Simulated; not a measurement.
MgF2:
```xyz
6
Lattice="4.6404 0.0000 0.0000 0.0000 4.6404 0.0000 0.0000 0.0000 3.0549" Properties=species:S:1:pos:R:3 pbc="T T T"
Mg     0.0000     0.0000     0.0000
Mg     2.3202     2.3202     1.5274
F      1.4080     1.4080     0.0000
F      0.9122     3.7282     1.5274
F      3.2323     3.2323     0.0000
F      3.7282     0.9122     1.5274
```

Relaxed with HSE06. Special points in fractions of this cell's reciprocal vectors: Γ (0.000, 0.000, 0.000); X (0.000, 0.500, 0.000); M (0.500, 0.500, 0.000); Z (0.000, 0.000, 0.500); R (0.000, 0.500, 0.500); A (0.500, 0.500, 0.500).

Problem. List the band energies nearest the valence-band maximum at these points for HSE06 (plane waves, PAW).

Solution. In eV from the valence-band maximum; about four levels below and three above (degenerate sets whole), none deeper than 8.9 eV; points with the same levels are listed once.

| k | below | above |
|---|---|---|
| Γ | -0.68 -0.29 -0.29 0.00 | 9.40 14.66 14.66 |
| X | -0.94 -0.94 -0.38 -0.38 | 11.85 11.85 15.93 15.93 |
| M | -0.91 -0.91 -0.80 -0.80 | 13.64 13.64 13.68 13.68 |
| Z | -1.17 -1.17 -0.88 -0.88 | 14.28 14.28 17.46 17.46 |
| R | -0.72 -0.72 -0.68 -0.68 | 15.18 15.18 15.98 15.98 |
| A | -0.64 -0.64 -0.48 -0.48 | 15.65 15.65 15.84 15.84 |

Space group P4_2/mnm (rutile). Symmetry was held in the HSE06 relaxation. The hybrid was solved on a coarse mesh, the path and, where they were found, the r²SCAN edge points; its band edges are the extreme levels among these.

Potentials: the later of the program's two PAW sets.
